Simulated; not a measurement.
## Polymorphs and borrowed structures of SnHgF₆

SnHgF₆ was placed in 7 structures, taken from a database of computed structures, borrowed from other compounds or built from prototypes, and relaxed with PBEsol and then r2SCAN+rVV10, symmetry kept. Energies are static, from a final single point; gaps are the least over its mesh and special points. Computed values for non-magnetic cells; some structures come from databases, others from prototypes and may be hypothetical.

| start | ends in | volume (Å³/atom) | energy, r2SCAN+rVV10 (meV/atom) | gap, r2SCAN+rVV10 (eV) | shaken (PBEsol) |
| --- | --- | --- | --- | --- | --- |
| TaNbAl6 type (No. 123) | P4/mmm | 10.21 | 481 | metal | falls 431 meV |
| MoWO6 type (No. 8) | P4/mmm | 19.93 | 231 | metal | distorts, same energy |
| LaYMg6 type (No. 38) | Amm2 | 13.20 | 226 | 1.42 | falls 80 meV |
| MgZrF6 type (No. 225) | Fm-3m | 19.04 | 52 | 2.70 | falls 23 meV |
| ZrCrF6 type (No. 139) | Fm-3m | 19.04 | 52 | 2.70 | falls 23 meV |
| database cell R-3 (8 atoms) | R-3 | 14.51 | 0 | 3.12 | returns (8 atoms) |
| LaAlH6 type (No. 166) | R-3m | 11.94 | 637 | 0.05 | falls 625 meV |

Energies count from the lowest cell; the last column tells what a randomly displaced small cell does when relaxed without symmetry, which tests only the distortions that fit it.

Of the symmetric cells the lowest is the one started from database cell R-3 (8 atoms), which ends in R-3 (No. 148), 52 meV an atom below the next (MgZrF6 type (No. 225)). Other structures, not tried here, could lie lower.

The start from ZrCrF6 type (No. 139) relaxes into the same structure as MgZrF6 type (No. 225). The falls are PBEsol's, in meV an atom on the shaken cell's own mesh; a cell that falls isn't a minimum, and its place in the table may change once it distorts.

The cells in order of energy (the first three):
- database cell R-3 (8 atoms): R-3, 14.51 Å³ an atom. Around Sn lie 6 F at 1.97 Å; around Hg lie 6 F at 2.29 Å; around F lie 1 Sn at 1.97 Å and 1 Hg at 2.29 Å.
- MgZrF6 type (No. 225): Fm-3m, 19.04 Å³ an atom. Sn is surrounded by 6 F at 1.97 Å; Hg is surrounded by 6 F at 2.27 Å; F is surrounded by 1 Sn at 1.97 Å and 1 Hg at 2.27 Å.
- LaYMg6 type (No. 38): Amm2, 13.20 Å³ an atom. Around Sn lie 8 F at 2.03–2.21 Å; around Hg lie 8 F at 2.17–2.55 Å; around F lie 2 Sn at 2.21 Å and 1 Hg at 2.55 Å; around F lie 2 Sn at 2.03 Å; around F lie 1 Sn at 2.06 Å and 2 Hg at 2.44 Å; around F lie 2 Hg at 2.17 Å.

The lowest symmetric cell:
```yaml
crystal:
  lattice:
    - [2.56965, 1.48359, 5.07421]
    - [-2.56965, 1.48359, 5.07421]
    - [0.00000, -2.96717, 5.07421]
  atoms:
    - { symbol: Sn, position: [0.00000, 0.00000, 0.00000] }
    - { symbol: Hg, position: [0.50000, 0.50000, 0.50000] }
    - { symbol: F, position: [0.06035, 0.39474, 0.77263] }
    - { symbol: F, position: [0.39474, 0.77263, 0.06035] }
    - { symbol: F, position: [0.77263, 0.06035, 0.39474] }
    - { symbol: F, position: [0.22737, 0.93965, 0.60526] }
    - { symbol: F, position: [0.60526, 0.22737, 0.93965] }
    - { symbol: F, position: [0.93965, 0.60526, 0.22737] }
```

No spin-orbit coupling is included; it can move band edges with weight on the heavy atoms by tenths of an eV.

For some runs the program warns that the potential is rough where the density is thin, which bears on the empty states there.

Wall time of the runs with 8 atoms in the input: r2SCAN+rVV10 single point (7 runs), 7.2 to 48 s each; r2SCAN+rVV10 relaxation (7 runs), 20 s to 2.2 min each; PBEsol relaxation (14 runs), 16 s to 9.9 min each. They ran on 4 threads of Arm Neoverse V1 or Arm Neoverse V2. Launch command: `dft run input.yaml --threads 4 --pin off --max-ram 4608MiB --backend cpu --events-out ev --progress --plain --runs-dir out`. Each time covers all that its run computed. The hosts were shared with other jobs. The program was a development build.
